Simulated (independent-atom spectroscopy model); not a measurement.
Tb₅Tl₃: electron backscattering and penetration

Material: Tb₅Tl₃, density 10.154 g/cm³ (from a cell in the Crystallography Open Database). Monte Carlo simulation with 6000 electron tracks, free-atom Dirac elastic cross sections and the Joy-Luo stopping power; no straggling, secondaries or channelling.

Beam tilt 60° from the normal.

```
beam (keV)  backscatter coefficient  mean exit energy / beam energy  depth holding 99 % of tracks (nm)  median deposition depth (nm)  radius holding 90 % of exits (nm)
         2                     0.58                            0.75                                 34                           7.0                                 19
         3                     0.59                            0.77                                 57                            13                                 31
        20                     0.62                            0.83                                900                           230                                480
```

Run: 0.43 s of CPU time on 1 thread of Intel(R) Xeon(R) Processor @ 2.60GHz (shared host), peak memory 0.87 GiB.
